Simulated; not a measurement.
# Li3Bi2: balancing the decomposition

These are results of DFT PBE, scalar-relativistic, plane waves, PAW, not measurements. Settings: cutoff 420 eV, Γ-centred meshes spaced at most about 0.3 Å⁻¹, and about 0.25 Å⁻¹ or finer for metals (2π included), Gaussian smearing. No spin polarisation.

Formation energies are uncorrected and refer to the elements' standard structures at the same level.

Temperature and zero-point effects are left out. These runs have no spin–orbit coupling, which can matter for Bi.

A trial structure of Li3Bi2 (reached from: Tl2F3 type (Pm-3m); relaxed: space group Pm-3m (No. 221), a = 5.176 Å) has a formation energy of -0.010 eV/atom. At its composition the lowest mixture among the elements and 2 reference phases computed alike (others may be missing) consists of these:

```tsv
phase	source	ΔE_f (eV/atom)
LiBi (P4/mmm)	Materials Project	-0.384
Li3Bi (Fm-3m)	Materials Project	-0.547
```

Q: Write the balanced decomposition and find its energy per atom, per formula unit and per mole of formula units.

A: Balancing Li and Bi gives 2 Li3Bi2 → 3 LiBi + Li3Bi. The left side holds 10 atoms, and the products take 6/10 (LiBi) and 4/10 (Li3Bi) of them. The mixture therefore lies at 6/10 × (-0.384) + 4/10 × (-0.547) = -0.449 eV/atom. The reaction energy is -0.449 − (-0.010) = -0.439 eV/atom. Times 5 atoms that is -2.195 eV per Li3Bi2, and times 96.485 it is -212 kJ per mole of Li3Bi2. Decomposition is downhill, so the trial structure is unstable against this mixture.
